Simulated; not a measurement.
HgSe:
```
CELL_PARAMETERS angstrom
      0.00000     3.03151     3.03151
      3.03151     0.00000     3.03151
      3.03151     3.03151     0.00000
ATOMIC_POSITIONS crystal
  Se 0.75000 0.75000 0.75000
  Hg 0.00000 0.00000 0.00000
```

Relaxed with LDA.

Problem. Decompose the optical modes at the zone centre into irreducible representations, and say which are infrared and Raman allowed.

Solution. Point group -43m: Γ_opt = T2. Infrared: T2. Raman: T2.

Problem. Assign frequencies (DFPT, the unnamed program at the LDA level (PAW)).

Solution. T2 132 cm⁻¹.

Space group F-43m (zinc blende). Symmetry was held in the LDA relaxation; phonons on a q-mesh show no instability. As this level gives no gap, phonon frequencies hold no LO–TO term and depend on the k-mesh and smearing (Fermi–Dirac, 0.1 eV here). Scalar-relativistic: spin–orbit coupling is off unless named, which matters more the heavier the elements.

Potentials: the later of the program's two PAW sets.
